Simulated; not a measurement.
How much do the gradients of MoS2 with phosphorus replacing Mo depend on the method?

Cell: a supercell of MoS2 (space group P6_3/mmc) built from a COD entry, with the ions relaxed around the defect (PBE).

```yaml
crystal:
  lattice:
    - [9.50700, 0.00000, 0.00000]
    - [-4.75350, 8.23330, 0.00000]
    - [0.00000, 0.00000, 12.32400]
  atoms:
    - { symbol: P, position: [0.11111, 0.22222, 0.25000] }
    - { symbol: Mo, position: [0.11203, 0.56254, 0.25000] }
    - { symbol: Mo, position: [0.11203, 0.88282, 0.25000] }
    - { symbol: Mo, position: [0.45052, 0.22130, 0.25000] }
    - { symbol: Mo, position: [0.45052, 0.56254, 0.25000] }
    - { symbol: Mo, position: [0.44444, 0.88889, 0.25000] }
    - { symbol: Mo, position: [0.77079, 0.22130, 0.25000] }
    - { symbol: Mo, position: [0.77778, 0.55556, 0.25000] }
    - { symbol: Mo, position: [0.77079, 0.88282, 0.25000] }
    - { symbol: Mo, position: [0.22220, 0.11113, 0.75000] }
    - { symbol: Mo, position: [0.22220, 0.44441, 0.75000] }
    - { symbol: Mo, position: [0.22210, 0.77772, 0.75000] }
    - { symbol: Mo, position: [0.55562, 0.11123, 0.75000] }
    - { symbol: Mo, position: [0.55545, 0.44439, 0.75000] }
    - { symbol: Mo, position: [0.55562, 0.77772, 0.75000] }
    - { symbol: Mo, position: [0.88892, 0.11113, 0.75000] }
    - { symbol: Mo, position: [0.88894, 0.44439, 0.75000] }
    - { symbol: Mo, position: [0.88894, 0.77788, 0.75000] }
    - { symbol: S, position: [0.11111, 0.22222, 0.62354] }
    - { symbol: S, position: [0.11112, 0.55548, 0.62341] }
    - { symbol: S, position: [0.11112, 0.88898, 0.62341] }
    - { symbol: S, position: [0.44436, 0.22221, 0.62341] }
    - { symbol: S, position: [0.44436, 0.55548, 0.62341] }
    - { symbol: S, position: [0.44444, 0.88889, 0.62363] }
    - { symbol: S, position: [0.77785, 0.22221, 0.62341] }
    - { symbol: S, position: [0.77778, 0.55556, 0.62353] }
    - { symbol: S, position: [0.77785, 0.88898, 0.62341] }
    - { symbol: S, position: [0.22074, 0.11259, 0.12969] }
    - { symbol: S, position: [0.22074, 0.44148, 0.12969] }
    - { symbol: S, position: [0.22464, 0.77899, 0.12090] }
    - { symbol: S, position: [0.55434, 0.10869, 0.12090] }
    - { symbol: S, position: [0.55510, 0.44422, 0.12361] }
    - { symbol: S, position: [0.55434, 0.77899, 0.12090] }
    - { symbol: S, position: [0.89185, 0.11259, 0.12969] }
    - { symbol: S, position: [0.88912, 0.44422, 0.12361] }
    - { symbol: S, position: [0.88912, 0.77823, 0.12361] }
    - { symbol: S, position: [0.11111, 0.22222, 0.87646] }
    - { symbol: S, position: [0.11112, 0.55548, 0.87659] }
    - { symbol: S, position: [0.11112, 0.88898, 0.87659] }
    - { symbol: S, position: [0.44436, 0.22221, 0.87659] }
    - { symbol: S, position: [0.44436, 0.55548, 0.87659] }
    - { symbol: S, position: [0.44444, 0.88889, 0.87637] }
    - { symbol: S, position: [0.77785, 0.22221, 0.87659] }
    - { symbol: S, position: [0.77778, 0.55556, 0.87647] }
    - { symbol: S, position: [0.77785, 0.88898, 0.87659] }
    - { symbol: S, position: [0.22074, 0.11259, 0.37031] }
    - { symbol: S, position: [0.22074, 0.44148, 0.37031] }
    - { symbol: S, position: [0.22464, 0.77899, 0.37910] }
    - { symbol: S, position: [0.55434, 0.10869, 0.37910] }
    - { symbol: S, position: [0.55510, 0.44422, 0.37639] }
    - { symbol: S, position: [0.55434, 0.77899, 0.37910] }
    - { symbol: S, position: [0.89185, 0.11259, 0.37031] }
    - { symbol: S, position: [0.88912, 0.44422, 0.37639] }
    - { symbol: S, position: [0.88912, 0.77823, 0.37639] }
```

Sites (sets of like atoms) are named by element and the number of their first atom in this list.

First run. The numbers come from a DFT calculation (PBE, plane waves and PAW, scalar-relativistic, 420 eV cutoff, Γ-centred 3×3×2 k-points, Fermi–Dirac smearing 0.01 eV, cell charge +1).

```tsv
site	atom	V_zz (10²¹ V/m²)	η
P	1	-1.64	0.00
Mo2	2	-8.87	0.46
Mo6	6	-7.35	0.00
Mo8	8	-8.40	0.00
Mo10	10	-7.29	0.00
Mo12	12	-7.27	0.00
Mo14	14	-7.20	0.01
S19	19	-5.29	0.00
S20	20	-5.02	0.00
S24	24	-4.98	0.00
S26	26	-5.02	0.00
S28	28	-6.21	0.80
S30	30	-4.48	0.22
S32	32	-5.76	0.19
```

Second run. The same atoms and settings, except that the functional is r2SCAN and the cutoff is 500 eV.

Problem. Given the first result, estimate the second.

Solution. 

```tsv
site	atom	V_zz	η	change of V_zz
P	1	-1.61	0.00	+0.03
Mo2	2	-9.20	0.41	-0.33
Mo6	6	-7.44	0.00	-0.09
Mo8	8	-8.58	0.00	-0.18
Mo10	10	-7.38	0.00	-0.09
Mo12	12	-7.36	0.00	-0.09
Mo14	14	-7.29	0.01	-0.09
S19	19	-5.37	0.00	-0.08
S20	20	-5.10	0.00	-0.08
S24	24	-5.08	0.00	-0.10
S26	26	-5.10	0.00	-0.08
S28	28	-6.47	0.86	-0.26
S30	30	-4.55	0.20	-0.07
S32	32	-5.85	0.19	-0.09
```

The largest change of V_zz is on Mo2, from -8.87 to -9.20. In per cent, |V_zz| changes by +1 to +4 on Mo, +1 to +4 on S (all sites that start above 2).

The run isn't spin-polarised, and a state with spin may lie lower. The defect repeats with the cell of 54 atoms, so it feels its images: sites between two images don't show the values beside a lone defect, and zeros or small values of η there can come from the images' arrangement. Mo and S carry a gradient in the pure host already, so the values there aren't the defect's effect alone. The relaxation keeps the site symmetry -6m2 of the start, so the impurity can't leave its site; a distortion that would localise the partly filled state isn't explored. A uniform background compensates the cell's charge. The defect cell has no gap above 0.1 eV on its mesh, so the values can hang on the smearing and the k-mesh. Without spin–orbit coupling (the program notes it for Mo) the gradients can shift by some per cent, and by up to a factor of two, as the program warns.

Cost: of two timed runs behind this (inputs of 54 atoms), the shorter needed 74 s of wall time and the longer 5.8 min, on 4 threads of Arm Neoverse V1 or Intel Xeon 6975P-C (Granite Rapids). Launch command: `dft run input.yaml --threads 4 --pin off --max-ram 8192MiB --backend cpu --events-out ev --progress --plain --runs-dir out`. The machines were shared with other jobs. The program was a development build.
